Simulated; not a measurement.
Crystals of one structure type (rock salt) and one family of elements, relaxed and computed with PBEsol (plane waves, PAW).

```tsv
crystal	V (Å³/atom)	K_Hill (GPa)
LiF	8.05	72.1
LiCl	16.23	35.1
KF	18.68	33.2
LiI	25.70	22.6
CsF	26.41	?
NaI	32.82	17.1
RbCl	35.02	16.5
```

Q: Fit a straight line to ln K against ln V and predict the withheld value.

A: Least squares on the 6 shown rows: ln K = -1.01 × ln V + (6.396), with a scatter of 3 %. For CsF this gives 22.0. The run itself gave 25.4, outside the scatter: the line misses something about this case.

All cells were relaxed under the symmetry of their starts (and spin orders); stability against distortions was not tested throughout. Spin–orbit coupling is left out wherever it is not named.

Potentials: the later of the program's two PAW sets.
